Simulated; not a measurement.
ZnInGaO$_{4}$:
```cif
data_GaInO4Zn
_chemical_formula_sum 'Zn1 In1 Ga1 O4'
_space_group_name_H-M_alt 'P 1'
_space_group_IT_number 1
_cell_length_a 8.79491
_cell_length_b 8.79491
_cell_length_c 8.79491
_cell_angle_alpha 21.727
_cell_angle_beta 21.727
_cell_angle_gamma 21.727
loop_
_space_group_symop_operation_xyz
  'x, y, z'
loop_
_atom_site_label
_atom_site_type_symbol
_atom_site_fract_x
_atom_site_fract_y
_atom_site_fract_z
_atom_site_occupancy
Zn1 Zn 0.21869 0.21869 0.21869 1
In1 In 0.00295 0.00295 0.00295 1
Ga1 Ga 0.78713 0.78713 0.78713 1
O1 O 0.29511 0.29511 0.29511 1
O2 O 0.71124 0.71124 0.71124 1
O3 O 0.12117 0.12117 0.12117 1
O4 O 0.86372 0.86372 0.86372 1
```

Relaxed with PBEsol.

**Question.** Which orbitals make up the states near the band edges in DFT-PBEsol with PAW potentials?

**Answer.** Top 1 eV of the valence band: O 2p 86 %, Zn 3d 10 %. Bottom 1 eV of the conduction band: O 2s 26 %, In 5s 19 %, Ga 4s 18 %, O 2p 17 %, Zn 4s 13 %. Projections are on Löwdin-orthogonalised atomic valence shells; empty p or d shells of many metals are not among them.

**Question.** Tabulate the density of states.

**Answer.** States/eV per cell of 7 atoms, in 0.25 eV bins, energy from the valence-band maximum.

```tsv
E (eV)	total	O 2p	Zn 3d	In 5s
-7.85	0.00	0.00	0.00	0.00
-7.60	0.00	0.00	0.00	0.00
-7.35	0.00	0.00	0.00	0.00
-7.10	0.45	0.27	0.02	0.01
-6.85	2.22	1.32	0.09	0.03
-6.60	1.72	1.03	0.08	0.03
-6.35	0.86	0.51	0.05	0.03
-6.10	0.68	0.40	0.05	0.03
-5.85	0.60	0.34	0.07	0.03
-5.60	1.56	0.87	0.27	0.11
-5.35	7.46	3.82	1.84	1.01
-5.10	8.37	3.43	3.87	0.17
-4.85	8.58	3.19	4.58	0.07
-4.60	5.33	2.15	2.56	0.09
-4.35	6.47	2.53	3.10	0.21
-4.10	9.65	2.16	6.80	0.13
-3.85	7.90	2.40	4.77	0.06
-3.60	5.70	2.65	2.33	0.06
-3.35	5.00	2.33	1.97	0.07
-3.10	3.91	2.31	1.00	0.06
-2.85	4.68	3.10	0.86	0.05
-2.60	4.77	3.42	0.64	0.04
-2.35	5.87	4.48	0.64	0.04
-2.10	3.29	2.56	0.34	0.01
-1.85	3.55	2.84	0.32	0.00
-1.60	5.84	4.81	0.48	0.01
-1.35	4.18	3.54	0.33	0.00
-1.10	5.99	5.22	0.38	0.01
-0.85	7.21	6.31	0.53	0.01
-0.60	4.85	4.15	0.49	0.00
-0.35	8.06	6.91	0.91	0.00
-0.10	1.25	0.99	0.23	0.00
0.15	0.00	0.00	0.00	0.00
0.40	0.00	0.00	0.00	0.00
0.65	0.00	0.00	0.00	0.00
0.90	0.00	0.00	0.00	0.00
1.15	0.00	0.00	0.00	0.00
1.40	0.02	0.00	0.00	0.00
1.65	0.05	0.01	0.00	0.01
1.90	0.08	0.01	0.00	0.01
2.15	0.11	0.02	0.00	0.02
2.40	0.15	0.03	0.00	0.02
2.65	0.19	0.05	0.00	0.03
2.90	0.22	0.06	0.00	0.04
3.15	0.27	0.07	0.00	0.04
3.40	0.34	0.09	0.00	0.04
3.65	0.41	0.11	0.00	0.05
3.90	0.49	0.14	0.00	0.06
4.15	0.60	0.17	0.00	0.08
4.40	0.77	0.22	0.00	0.11
4.65	0.90	0.25	0.00	0.14
4.90	1.08	0.29	0.00	0.19
5.15	1.80	0.43	0.00	0.37
5.40	2.39	0.56	0.00	0.59
5.65	2.16	0.55	0.00	0.55
5.90	2.59	0.63	0.00	0.62
```

Space group R3m. The PBEsol relaxation kept the symmetry of its start. Spin–orbit coupling is left out wherever it is not named.

Potentials: the earlier of the program's two PAW sets. The files were generated under PBE; for other functionals the program regenerates the frozen cores, and for LDA and PBEsol the local potential too.
